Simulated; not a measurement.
TiSi2 (Fddd), relaxed and computed with several functionals (plane waves, PAW).

| functional | a (Å) | c (Å) | V (Å³/atom) | ΔH_f (eV/atom) | B₀ by P(V) fit (GPa) |
|---|---|---|---|---|---|
| r²SCAN | 4.776 | 8.531 | 13.97 | -0.52 | 147 |
| LDA | 4.723 | 8.444 | 13.50 | -0.66 | 157 |
| PBE | [?] | [?] | [?] | [?] | [?] |

### Question
Complete the blanks.

### Answer

- PBE, a (Å): 4.802
- PBE, c (Å): 8.571
- PBE, V (Å³/atom): 14.17
- PBE, ΔH_f (eV/atom): -0.56
- PBE, B₀ by P(V) fit (GPa): 140

All cells were relaxed under the symmetry of their starts (and spin orders); stability against distortions was not tested throughout. Named crystals with no word on spin ran without spin polarisation.

Potentials: the earlier of the program's two PAW sets. The files were generated under PBE; for other functionals the program regenerates the frozen cores, and for LDA and PBEsol the local potential too.

The program is a plane-wave DFT code.

Formation energies count from the lowest solids of the elements computed at the same level, not from gases.
